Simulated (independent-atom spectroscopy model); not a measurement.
X-ray reflectivity of V / SrTiO₃

Calculated: specular X-ray reflectivity by Parratt recursion with Névot-Croce roughness and Henke factors; no beam divergence or background; θ is the grazing angle of incidence, not 2θ. Photon energy 6930.3 eV; layers from the top.

```
 layer  density (g/cm³)  thickness (nm)  roughness of its top (nm)
     V             5.44            4.88                       0.64
SrTiO₃             5.12       substrate                       0.56
```

```
θ (°)  log₁₀ R
  0.1    -0.03
 0.15    -0.05
  0.2    -0.07
 0.25    -0.09
  0.3    -0.13
 0.35    -0.25
  0.4    -0.86
 0.45    -1.24
  0.5    -1.50
 0.55    -1.72
  0.6    -1.90
 0.65    -2.07
  0.7    -2.22
 0.75    -2.37
  0.8    -2.52
 0.85    -2.67
  0.9    -2.81
 0.95    -2.95
    1    -3.09
 1.05    -3.23
  1.1    -3.37
 1.15    -3.50
  1.2    -3.63
 1.25    -3.74
  1.3    -3.85
 1.35    -3.95
  1.4    -4.04
 1.45    -4.12
  1.5    -4.20
 1.55    -4.27
  1.6    -4.35
 1.65    -4.43
  1.7    -4.51
 1.75    -4.60
  1.8    -4.70
 1.85    -4.80
  1.9    -4.91
 1.95    -5.02
    2    -5.14
 2.05    -5.26
  2.1    -5.38
 2.15    -5.51
  2.2    -5.63
 2.25    -5.74
  2.3    -5.85
 2.35    -5.95
  2.4    -6.04
 2.45    -6.12
  2.5    -6.19
 2.55    -6.26
  2.6    -6.34
 2.65    -6.41
  2.7    -6.49
 2.75    -6.58
  2.8    -6.68
 2.85    -6.78
  2.9    -6.90
 2.95    -7.02
    3    -7.15
 3.05    -7.29
```

The reflectivity stays below one half from 0.4° on. Away from its ends the grid shows no minima deeper than 0.02 in log₁₀ R, and log₁₀ R is -7.3 at 3.05°.
